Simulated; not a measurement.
With the unnamed program at the PBEsol level (PAW), WO$_{3}$ in the ReO3 type structure (Pm-3m) relaxes to a = 3.799 Å. W has 6 nearest neighbours from 1.90 Å (octahedral); O has 2 nearest neighbours from 1.90 Å (linear). Its formation energy from the elements is -205 kJ/mol of atoms, with no fitted shifts.

It is gapped at this level: 0.58 eV (indirect). The valence maximum lies at R and the conduction minimum at Γ. The screened hybrid HSE06 puts the gap at 1.70 eV. Gap from PBEsol with spin–orbit coupling: 0.39 eV.

An equation-of-state fit gives a bulk modulus of 2470 kbar. The relaxed-ion elastic constants in GPa are C11 = 650, C12 = 46.0, C44 = 69.9. The elastic constants imply a Debye temperature near 600 K. Perturbation theory gives ε∞ = 9.25. Born charges are W +13.23, O -4.41 e. Bader charges are W +3.08, O -1.03 e.

The workflow started from a Materials Project entry (that database holds measured and hypothetical structures alike); the Crystallography Open Database copy checked does not list it. COD files the formula under space group No. 2, 14, 62, 129, 130, 191. Its standing as an ambient phase is unchecked. The PBEsol relaxation kept the symmetry of its start; its stability against distortions is not shown here. The run is not spin-polarised. No Hubbard U is applied. The references are the lowest solids computed at this level, not always the standard phases (solids in place of the gases). Scalar-relativistic: spin–orbit coupling is off unless named, which matters more the heavier the elements.

Potentials: the later of the program's two PAW sets.
